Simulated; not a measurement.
CaSi$_{2}$:
```
CELL_PARAMETERS angstrom
      1.92157     1.10942     5.28249
     -1.92157     1.10942     5.28249
      0.00000    -2.21884     5.28249
ATOMIC_POSITIONS crystal
  Ca 0.00000 0.00000 0.00000
  Si 0.80259 0.80259 0.80259
  Si 0.19741 0.19741 0.19741
```

Relaxed with PBE. Special points in fractions of this cell's reciprocal vectors: Γ (0.000, 0.000, 0.000); T (0.500, 0.500, 0.500); H2 (0.804, 0.196, 0.500); H0 (0.500, -0.196, 0.196); L (0.500, 0.000, 0.000); S0 (0.348, -0.348, 0.000); S2 (0.652, 0.000, 0.348); F (0.500, 0.000, 0.500).

Task: List the band energies nearest the Fermi level at these points for plane-wave PAW PBE.

Result: In eV from the Fermi level; about four levels below and three above (degenerate sets whole), none deeper than 8.9 eV; points with the same levels are listed once.

```
k                     below                above
--  -----------------------  -------------------
Γ   -4.33 -2.43 -1.02 -1.02       1.88 2.89 2.89
T         -5.91 -0.69 -0.69  0.41 1.35 1.67 1.67
H2  -7.48 -4.43 -2.66 -1.78       0.47 2.49 3.17
L   -2.48 -2.46 -1.81 -0.06       0.74 3.51 3.93
S0  -7.71 -4.50 -2.44 -1.90       0.40 2.31 3.69
F   -7.30 -3.42 -2.26 -1.88       0.01 2.17 3.07
```

Space group R-3m. The workflow started from a Materials Project entry (that database holds measured and hypothetical structures alike); the Crystallography Open Database copy checked does not list it. COD files the formula under space group No. 164, so this cell is another polymorph or a model. Its standing as an ambient phase is unchecked. The PBE relaxation kept the symmetry of its start; of distortions, only those at the zone centre were tested.

Potentials: the later of the program's two PAW sets.
